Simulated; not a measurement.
According to the unnamed program at the PBE level (PAW), GeTe in the rock salt structure (Fm-3m) relaxes to a = 6.015 Å. Ge has 6 nearest neighbours from 3.01 Å (octahedral); Te has 6 nearest neighbours from 3.01 Å (octahedral). Its formation energy from the elements is -0.072 eV/atom, with no fitted shifts.

The Kohn–Sham gap is 0.38 eV (direct). The valence maximum lies at L and the conduction minimum at L (4 equivalent valleys). HSE06 on the same cell gives 0.58 eV. Gap from PBE with spin–orbit coupling: 0.24 eV. The hole mass is 0.023, 0.023, 0.36 mₑ (principal values).

The bulk modulus is 49.0 GPa. The relaxed-ion elastic constants in GPa are C11 = 146, C12 = 0.5, C44 = 27.0. The elastic constants imply a Debye temperature near 281 K. Bader charges are Ge +0.42, Te -0.42 e.

This is a known high-temperature phase of the composition, computed here at zero pressure and temperature. The cell was relaxed with PBE under the symmetry of its start. At this level the phase is dynamically unstable (imaginary phonons). The references are the lowest solids computed at this level, not always the standard phases. Spin–orbit coupling is left out wherever it is not named.

Potentials: the later of the program's two PAW sets.
